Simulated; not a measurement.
From formation energies to a reaction energy: NaTeRh

All numbers below come from DFT PBE, scalar-relativistic, plane waves, PAW. All cells share a 420 eV cutoff and Γ-centred k meshes spaced at most about 0.3 Å⁻¹ (about 0.25 or finer for metals, 2π included). No spin polarisation.

The zero of energy is the elements' standard structures at the same level; no fitted shifts are applied.

All energies are static (0 K, no zero-point motion). Spin–orbit coupling, which can matter for Te, is left out. The reference form of Te is held partly by dispersion forces, which this level lacks.

A trial structure of NaTeRh (reached from: NiTeSe type (P3m1), changed on relaxing; relaxed: space group P-6m2 (No. 187), a = 4.396 Å, c = 4.486 Å) has a formation energy of -0.263 eV/atom. At its composition the lowest mixture among the elements and 9 reference phases computed alike (others may be missing) consists of these:

```json
{"phase": "Rh (solid)", "source": "element", "ΔE_f (eV/atom)": "-0.001"}
{"phase": "Na2Te (Fm-3m)", "source": "COD", "ΔE_f (eV/atom)": "-0.940"}
{"phase": "Te4Rh3 (C2/m)", "source": "Materials Project", "ΔE_f (eV/atom)": "-0.367"}
```

The lowest database cell of Rh (-0.001) lies slightly below the reference, hence the non-zero entry.

Question: Write the balanced decomposition and find its energy per atom, per formula unit and per mole of formula units.

Answer: Balancing Na, Te and Rh gives 8 NaTeRh → 5 Rh + 4 Na2Te + Te4Rh3. The left side holds 24 atoms, and the products take 5/24 (Rh), 12/24 (Na2Te) and 7/24 (Te4Rh3) of them. The mixture therefore lies at 5/24 × (-0.001) + 12/24 × (-0.940) + 7/24 × (-0.367) = -0.577 eV/atom. The reaction energy is -0.577 − (-0.263) = -0.314 eV/atom. Times 3 atoms that is -0.942 eV per NaTeRh, and times 96.485 it is -91 kJ per mole of NaTeRh. Decomposition is downhill, so the trial structure is unstable against this mixture.
